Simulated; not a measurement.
# Is this Co₃Si₄Ru stable against decomposition?

These are results of DFT PBE, scalar-relativistic, plane waves, PAW, not measurements. All cells share a 420 eV cutoff and Γ-centred k meshes spaced at most about 0.3 Å⁻¹ (about 0.25 or finer for metals, 2π included). Spin is collinear in cells that carry moments; the others ran without spin or lost their moments.

The zero of energy is the elements' standard structures at the same level; no fitted shifts are applied.

Temperature and zero-point effects are left out. Another magnetic order may lie lower.

The competitors are the elements and 13 reference phases of this chemical system (from databases or known types, among them Co2Si, Co3Ru, Co3Si, Co4Ru, CoRu, CoSi, CoSi2, CoSi3), relaxed at the same level; other known phases may be missing.

The candidate was reached from: Ru/Co ordered on a cell of SiRu.

```
CELL_PARAMETERS angstrom
4.02101 0.00000 0.00000
0.00000 4.02101 0.00000
0.00000 0.00000 5.62074
ATOMIC_POSITIONS crystal
Si 0.00000 0.50000 0.23902
Si 0.00000 0.50000 0.76099
Si 0.50000 0.00000 0.23902
Si 0.50000 0.00000 0.76099
Co 0.00000 0.00000 0.00000
Co 0.50000 0.50000 0.00000
Co 0.50000 0.50000 0.50000
Ru 0.00000 0.00000 0.50000
```

The lowest competing mixture at this composition:

| phase | space group | source | share of atoms | ΔE_f (eV/atom) |
| --- | --- | --- | --- | --- |
| CoSi | P2_13 (No. 198) | Materials Project | 0.7500 | -0.606 |
| SiRu | P2_13 (No. 198) | Materials Project | 0.2500 | -0.633 |

Problem. What are the hull's energy here, the candidate's formation energy and its margin?

Solution. The hull lies at -0.613 eV/atom, the weighted sum of the last column. The candidate has -0.407 eV/atom, which is 0.21 eV/atom above it. The candidate matches no cell in the subsets of the Crystallography Open Database and the Materials Project at hand. The margin is far too high for a likely synthesis. It carries parallel moments up to 0.5 μB.
